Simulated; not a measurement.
## CaMg under strains and displacements

These are results of DFT PBEsol, scalar-relativistic, plane waves, PAW, not measurements.

Cutoff 420 eV; k points 10×6×6 on the computed 4-atom cell (Γ-centred); Gaussian smearing, width 0.10 eV; no spin polarisation.

Reference cell:

```yaml
crystal:
  lattice:
    - [3.69264, 0.00000, 0.00000]
    - [0.00000, 5.80957, 0.00000]
    - [0.00000, 0.00000, 5.98930]
  atoms:
    - { symbol: Ca, position: [0.00000, 0.00000, 0.09322] }
    - { symbol: Ca, position: [0.50000, 0.50000, 0.90678] }
    - { symbol: Mg, position: [0.50000, 0.00000, 0.58497] }
    - { symbol: Mg, position: [0.00000, 0.50000, 0.41503] }
```

Each variant moves atoms of this cell by the vectors given, if any (Å), and then applies a symmetric strain (tensor components, Cartesian axes). The reference cell isn't relaxed at this level. Energies are per atom at zero smearing, counted from the lowest variant. Pressure is positive in compression.

1. strain (xx yy zz yz xz xy, %) 0.91 -0.66 0.77 -0.21 0.25 -0.40; moves: Ca1 (0.008, 0.001, 0.004); Ca2 (-0.007, 0.029, -0.018); Mg3 (-0.022, 0.003, 0.016); Mg4 (0.021, -0.033, -0.002)
2. no strain; moves: Ca2 (0.045, 0.000, 0.000)
3. strain (xx yy zz yz xz xy, %) 1.82 0.14 1.46 0.27 0.05 0.22; moves: Ca1 (0.032, 0.000, 0.037); Ca2 (-0.016, 0.007, 0.000); Mg3 (-0.005, -0.009, -0.022); Mg4 (-0.011, 0.002, -0.014)
4. no strain; moves: Ca2 (0.000, 0.000, 0.090)
5. strain (xx yy zz yz xz xy, %) 0.56 1.11 0.49 -0.26 0.30 -0.50; moves: Ca1 (-0.029, 0.053, -0.107); Ca2 (0.046, -0.132, -0.065); Mg3 (-0.050, 0.017, -0.035); Mg4 (0.033, 0.062, 0.206)
6. no strain; moves: Mg4 (0.041, -0.005, -0.017)
7. strain (xx yy zz yz xz xy, %) 3.15 0.97 -0.68 0.00 0.00 -1.63; moves: Ca1 (-0.012, -0.013, -0.033); Ca2 (-0.012, -0.013, 0.033); Mg3 (0.012, 0.013, -0.006); Mg4 (0.012, 0.013, 0.006)

| variant | ΔE (meV/atom) | P (GPa) | largest force (eV/Å) | space group |
| --- | --- | --- | --- | --- |
| 1 | 2.6 | -0.93 | 0.11 | P1 |
| 2 | 0.4 | -0.72 | 0.09 | Pm |
| 3 | 8.5 | -1.38 | 0.13 | P1 |
| 4 | 3.0 | -0.71 | 0.22 | Pmm2 |
| 5 | 37.7 | -0.84 | 0.63 | P1 |
| 6 | 0.0 | -0.72 | 0.08 | P1 |
| 7 | 6.3 | -1.31 | 0.07 | Pc |

Timing: 7 timed runs behind this (PBEsol single point; inputs of 4 atoms) needed 49 s to 1.7 min of wall time each (median 81 s), on one thread (processor not recorded). The program was a development build.
